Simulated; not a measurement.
YN (rock salt)

```yaml
crystal:
  lattice:
    - [0.00000, 4.90583, 4.90583]
    - [2.45292, 2.45292, 4.90583]
    - [2.45292, 2.45292, 0.00000]
  atoms:
    - { symbol: Y, position: [0.00000, 0.00000, 0.00000] }
    - { symbol: Y, position: [0.50000, 0.00000, 0.00000] }
    - { symbol: N, position: [0.00000, 0.50000, 0.50000] }
    - { symbol: N, position: [0.50000, 0.50000, 0.50000] }
```

The atoms are displaced by Q × the pattern below (from a DFPT mode at X = (0.5, 0.5, 0.0), largest move 1; Q in Å), at fixed cell. It is one choice among 2 degenerate patterns. (q is in reciprocal vectors of the primitive cell; the cell shown is doubled to hold the pattern.)

```tsv
atom	x	y	z
Y1	0.000	-1.000	0.000
Y2	0.000	1.000	0.000
N3	0.000	-0.509	0.000
N4	0.000	0.509	0.000
```

Level of theory: PBE (plane waves to 420 eV, PAW, scalar-relativistic). k mesh 12×12×12 (Γ-centred), Fermi-Dirac smearing 0.05 eV. Energies are smeared free energies. The relaxation of YN began in P3_121 and ended in this group. YN is run without spin polarisation. YN was relaxed with its symmetry unable to fall. ΔE is measured from the undisplaced structure.

| Q (Å) | ΔE (meV/cell) |
|---|---|
| -0.1000 | 100.3 |
| -0.0833 | withheld |
| -0.0667 | 41.4 |
| -0.0500 | 22.5 |
| -0.0333 | 9.6 |
| -0.0167 | 2.3 |
| 0.0000 | 0.0 |
| 0.0167 | 2.3 |
| 0.0333 | 9.6 |
| 0.0500 | 22.5 |
| 0.0667 | 41.4 |
| 0.0833 | withheld |
| 0.1000 | 100.3 |

Problem. Fit an even polynomial form (powers 2, 4) to the given rows and predict ΔE at Q = -0.0833.

Solution. Least squares on the 11 given rows: ΔE = (8676)·Q² + (135600)·Q⁴, in meV/cell with Q in Å; root-mean-square residual 0.11 meV/cell. At -0.0833 the fit gives 66.7 meV/cell; the calculation gives 67.1 meV/cell, so the interpolation is off by -0.4 (-0.6 %). The quadratic term alone would give 60.2 meV/cell.

(For displaced atoms, the force is minus the slope of the energy, and its curvature is a force constant, which sets phonon frequencies.)
